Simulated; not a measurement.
```cif
data_NW2
_chemical_formula_sum 'W2 N1'
_space_group_name_H-M_alt 'P4/mmm'
_space_group_IT_number 123
_space_group_name_Hall '-P 4 2'
_cell_length_a 2.95739
_cell_length_b 2.95739
_cell_length_c 4.15038
_cell_angle_alpha 90.000
_cell_angle_beta 90.000
_cell_angle_gamma 90.000
loop_
_atom_site_label
_atom_site_type_symbol
_atom_site_symmetry_multiplicity
_atom_site_Wyckoff_symbol
_atom_site_fract_x
_atom_site_fract_y
_atom_site_fract_z
_atom_site_occupancy
W1 W 1 a 0.00000 0.00000 0.00000 1
W2 W 1 d 0.50000 0.50000 0.50000 1
N1 N 1 c 0.50000 0.50000 0.00000 1
```

Task: Describe the stacking of atomic layers parallel to (001) and the surface mesh of an ideal cut.

Result: Surface mesh 2.957 Å × 2.957 Å, angle 90.0°, area 8.75 Å². The stacking repeats (up to a lateral shift) every 4.150 Å. Layers (atoms within 0.1 Å grouped), per mesh:

```json
[
 {"layer": "1", "height (Å)": "0.00", "atoms": "W", "gap to next (Å)": "2.08"},
 {"layer": "2", "height (Å)": "2.08", "atoms": "N W", "gap to next (Å)": "2.08"}
]
```

Relaxed structure: PBEsol, not spin-polarised, no dispersion term. These elements were put into this structure type; it need not be a real phase. Analysis: spglib and pymatgen, 0.01 Å.
